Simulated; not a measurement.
The relaxed structure here is a generated cell of GaCo: the first start was made by placing the elements on the sites of a structure type, and the end was not matched to a known phase here, so it may be hypothetical.

One starting cell of GaCo (a generated trial cell of GaCo in the AFLOW prototype AB_tP4_131_c_e (B17, as in PtS)) was relaxed twice with the program (plane waves, PAW, scalar-relativistic): with PBEsol at 420 eV and with PBE at 420 eV. The PBEsol result:

GaCo is taken in the tetragonal space group P4₂/mmc (No. 131), Pearson symbol tP4. Lattice parameters: a = 4.120 Å, b = 4.120 Å, c = 4.451 Å, α = 90.00°, β = 90.00°, γ = 90.00°. Ga on 2c is coordinated by 4 Co at 2.341 Å. Co on 2e is surrounded by 2 Co at 2.226 Å and 4 Ga at 2.341 Å. (Neighbours: up to the widest gap in distance over summed covalent radii, below 1.35, at either atom.)

```
quantity                                 PBEsol      PBE
--------------------------------  -------------  -------
space group                             P4₂/mmc  P4₂/mmc
volume (Å³/atom)                          18.89        ?
a (Å)                                     4.120        ?
c (Å)                                     4.451        ?
gap (eV, no spin-orbit coupling)           0.00        ?
spin order                        ferromagnetic        ?
net moment (μB/atom)                       0.42        ?
```

Q: Fill in the PBE column.

A: 
- volume (Å³/atom), PBE: 19.87
- a (Å), PBE: 4.189
- c (Å), PBE: 4.529
- gap (eV, no spin-orbit coupling), PBE: 0.00
- spin order, PBE: ferromagnetic
- net moment (μB/atom), PBE: 0.43

Both levels end in the same structure; PBE's volume is 5.2 % larger. Neither column is exact.

Spin states reached: ferromagnetic; spin orders were not searched systematically.

The run could not lose the symmetry of its start, so the end can be a saddle point.

All atoms sit on sites fixed by symmetry, so only the cell could relax.

The program is a quantum-chemistry and plane-wave code.
